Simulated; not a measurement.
A starting guess for AlPd:

```yaml
crystal:
  lattice:
    - [1.54579, -4.70029, 0.00000]
    - [1.54579, 4.70029, 0.00000]
    - [0.00000, 0.00000, 3.87962]
  atoms:
    - { symbol: Al, position: [0.63900, 0.36100, 0.25000] }
    - { symbol: Pd, position: [0.91800, 0.08200, 0.25000] }
    - { symbol: Al, position: [0.36100, 0.63900, 0.75000] }
    - { symbol: Pd, position: [0.08200, 0.91800, 0.75000] }
```

Q: What pressure and largest force component does r²SCAN (plane waves, PAW) find here?

A: 19.2 GPa and 2.84 eV/Å.

Q: Cell and atoms are relaxed under the start's symmetry. What changes?

A: The volume grows by 4.9 % and the energy changes by -240 meV/atom; space group Cmcm. Structure at the end of this first relaxation, on an 11×11×9 k-mesh:
```yaml
crystal:
  lattice:
    - [1.40001, -4.97628, 0.00000]
    - [1.40001, 4.97628, 0.00000]
    - [0.00000, 0.00000, 4.24515]
  atoms:
    - { symbol: Al, position: [0.65312, 0.34688, 0.25000] }
    - { symbol: Pd, position: [0.91014, 0.08986, 0.25000] }
    - { symbol: Al, position: [0.34688, 0.65312, 0.75000] }
    - { symbol: Pd, position: [0.08986, 0.91014, 0.75000] }
```

The start of the workflow was typed in or built on a structure type; neither database checked (COD, Materials Project) lists it. Its standing as an ambient phase is unchecked. The cell was relaxed with r²SCAN under the symmetry of its start; whether a distortion lowers the energy is not shown. The run is not spin-polarised.

Potentials: the earlier of the program's two PAW sets. The files were generated under PBE; for other functionals the program regenerates the frozen cores, and for LDA and PBEsol the local potential too.
